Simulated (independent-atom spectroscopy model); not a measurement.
**X-ray reflectivity of In₂O₃ / GaAs**

Model calculation of the specular X-ray reflectivity by Parratt recursion with Névot-Croce roughness and Henke factors; no beam divergence or background; θ is the grazing angle of incidence, not 2θ. Photon energy 10000 eV; layers from the top.

```
layer  density (g/cm³)  thickness (nm)  roughness of its top (nm)
In₂O₃             6.94            3.23                       0.33
 GaAs             5.32       substrate                       0.15
```

| θ (°) | log₁₀ R |
| --- | --- |
| 0.1 | -0.02 |
| 0.15 | -0.03 |
| 0.2 | -0.05 |
| 0.25 | -0.35 |
| 0.3 | -0.93 |
| 0.35 | -1.23 |
| 0.4 | -1.46 |
| 0.45 | -1.66 |
| 0.5 | -1.84 |
| 0.55 | -2.01 |
| 0.6 | -2.17 |
| 0.65 | -2.34 |
| 0.7 | -2.50 |
| 0.75 | -2.67 |
| 0.8 | -2.85 |
| 0.85 | -3.03 |
| 0.9 | -3.22 |
| 0.95 | -3.42 |
| 1 | -3.62 |
| 1.05 | -3.82 |
| 1.1 | -4.00 |
| 1.15 | -4.13 |
| 1.2 | -4.21 |
| 1.25 | -4.23 |
| 1.3 | -4.22 |
| 1.35 | -4.20 |
| 1.4 | -4.19 |
| 1.45 | -4.19 |
| 1.5 | -4.20 |
| 1.55 | -4.22 |
| 1.6 | -4.26 |
| 1.65 | -4.32 |
| 1.7 | -4.38 |
| 1.75 | -4.47 |
| 1.8 | -4.56 |
| 1.85 | -4.68 |
| 1.9 | -4.81 |
| 1.95 | -4.96 |
| 2 | -5.13 |
| 2.05 | -5.33 |
| 2.1 | -5.57 |
| 2.15 | -5.83 |
| 2.2 | -6.08 |
| 2.25 | -6.22 |
| 2.3 | -6.17 |
| 2.35 | -6.03 |
| 2.4 | -5.90 |
| 2.45 | -5.79 |
| 2.5 | -5.72 |
| 2.55 | -5.68 |

The reflectivity stays below one half from 0.25° on. Away from its ends the grid shows 2 minima deeper than 0.02 in log₁₀ R, and log₁₀ R is -5.7 at 2.55°.
